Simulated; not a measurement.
Si: when the semilocal start has no gap

Si is taken as a test cell of our own (not relaxed), 7 atoms in the cell.

```
CELL_PARAMETERS angstrom
5.43000 0.00000 0.00000
0.00000 5.43000 0.00000
0.00000 0.00000 5.43000
ATOMIC_POSITIONS crystal
Si 0.99128 0.99889 0.99813
Si 0.99606 0.49902 0.49950
Si 0.50813 0.99485 0.50550
Si 0.50139 0.50472 0.00200
Si 0.24096 0.25005 0.25676
Si 0.74454 0.25280 0.75363
Si 0.76375 0.74702 0.25687
```

Code: an electronic-structure code (development build ahead of 0.2.0); norm-conserving potentials, plane waves, scalar-relativistic; no spin polarisation; cutoff 490 eV; k-mesh 2×2×2. A hybrid run begins with a PBE cycle under the same occupations; its iterations are summed over that start, the exchange cycles and any other fillings tried.

The mesh is coarse, so gaps aren't converged.

```tsv
functional and occupations	outcome
HSE06, fixed occupations	not converged after 100 iterations (in the PBE start)
PBE, fixed occupations	not converged after 100 iterations
PBE, Fermi–Dirac smearing 0.01 eV	converged in 10 iterations, no gap: levels at the Fermi energy are part filled or within the smearing
HSE06, Fermi–Dirac smearing 0.01 eV	converged in 29 iterations, metallic on the mesh (band fillings differ between k-points)
```

Whole fillings fail where the PBE levels at the Fermi energy touch or cross; a narrow smearing lets that cycle converge. Spin is off, which bars an open-shell state of the part-filled levels.

Run times: 4 timed runs behind this (inputs of 7 atoms; 2 unconverged or failed) lasted 1.3 to 7.9 s of wall time each, on 2 threads (processor not recorded). Of these: PBE single point, 1.3 s; HSE06 single point, 7.9 s. The times give a sense of scale, and aren't a controlled comparison.
